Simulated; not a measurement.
BaCd2Sb2:
Space group P-3m1 (No. 164); a = 4.862 Å, b = 4.862 Å, c = 8.140 Å, α = 90.00°, β = 90.00°, γ = 120.00°

```csv
atom,site,symmetry,x,y,z
Ba,1a,-3m.,0.0000,0.0000,0.0000
Cd,2d,3m.,0.3333,0.6667,0.3671
Sb,2d,3m.,0.6667,0.3333,0.2624
```

Relaxed with PBE.

Q: Decompose the optical modes at the zone centre into irreducible representations, and say which are infrared and Raman allowed.

A: Point group -3m: Γ_opt = 2A1g + 2A2u + 2Eg + 2Eu. Infrared: A2u, Eu. Raman: A1g, Eg.

Q: Assign frequencies (DFPT, DFT-PBE with PAW potentials).

A: Eg 40, Eu 70, A1g 75, A2u 89, A2u 111, A1g 115, Eu 122, Eg 128 cm⁻¹.

The first step of the workflow began from a Materials Project structure, measured or hypothetical; the Crystallography Open Database copy checked does not list it. Its standing as an ambient phase is unchecked. The PBE relaxation kept the symmetry of its start; of distortions, only those at the zone centre were tested. A small band overlap can be real or an error of a semilocal functional. As this level gives no gap, phonon frequencies hold no LO–TO term and depend on the k-mesh and smearing (Fermi–Dirac, 0.1 eV here). Spin–orbit coupling is left out wherever it is not named.

Potentials: the later of the program's two PAW sets.
